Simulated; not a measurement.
LaB6 in space group Pm-3m (No. 221; La on 1a, B on 6f) at seven volumes, PBE (plane waves, PAW), atoms relaxed in a fixed cubic cell at each. One row is withheld.

```tsv
V (Å³/atom)	P (GPa)
9.323	19.52
9.630	12.07
9.937	?
10.245	0.01
10.552	-4.85
10.859	-9.06
11.167	-12.72
```

Problem. Fit the shown pressures and predict the withheld one.

Solution. P = (3/2)B₀(x^(7/2) − x^(5/2))[1 + (3/4)(B′ − 4)(x − 1)] with x = (V₀/V)^(2/3). Least squares on the six rows gives V₀ = 10.245 Å³/atom, B₀ = 174 GPa, B′ = 3.74. At V = 9.937, x = 1.0206 and P = 5.62 GPa. The run itself gave 5.61 GPa.

Symmetry was held in the PBE relaxation. Spin–orbit coupling is left out wherever it is not named.

Potentials: the earlier of the program's two PAW sets.
